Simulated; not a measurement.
The relaxed structure here is a generated cell of GeS: the first start was made by placing the elements on the sites of a structure type, and the end was not matched to a known phase here, so it may be hypothetical.

The end point of a relaxation of GeS. Computed with PBEsol (plane waves to 420 eV, PAW, scalar-relativistic).

```cif
data_Ge2S2
_chemical_formula_sum 'Ge2 S2'
_space_group_name_H-M_alt 'P 1'
_space_group_IT_number 1
_cell_length_a 3.39991
_cell_length_b 3.39991
_cell_length_c 7.19816
_cell_angle_alpha 90.000
_cell_angle_beta 90.000
_cell_angle_gamma 90.000
loop_
_space_group_symop_operation_xyz
  'x, y, z'
loop_
_atom_site_label
_atom_site_type_symbol
_atom_site_fract_x
_atom_site_fract_y
_atom_site_fract_z
_atom_site_occupancy
Ge1 Ge 0.00000 0.50000 0.00000 1
Ge2 Ge 0.50000 0.00000 0.50000 1
S1 S 0.00000 0.00000 0.25000 1
S2 S 0.00000 0.00000 0.75000 1
```

Problem. Determine the symmetry and give the standard cell with its independent sites.

Solution. Space group P4₂/mmc (No. 131); a = 3.3999 Å, b = 3.3999 Å, c = 7.1982 Å, α = 90.00°, β = 90.00°, γ = 90.00°

```csv
atom,site,symmetry,x,y,z
Ge,2c,mmm.,0.0000,0.5000,0.0000
S,2e,-4m2,0.0000,0.0000,0.2500
```

Problem. Give the shortest distances between elements (the closest pairs, up to four, under 3.6 Å).

Solution. Ge–S 2.48 Å; Ge–Ge 3.40 Å; S–S 3.40 Å.

```json
{
 "volume_per_atom": "20.80 Å³",
 "band_gap": "no gap (metallic)",
 "Density of states at the Fermi level": "about 0.53 states/eV/atom (0.05 eV Fermi–Dirac broadening, 14×14×7 k-mesh)"
}
```

No spin polarisation in the result.

The run could not lose the symmetry of its start, so the end can be a saddle point.

All atoms sit on sites fixed by symmetry, so only the cell could relax.
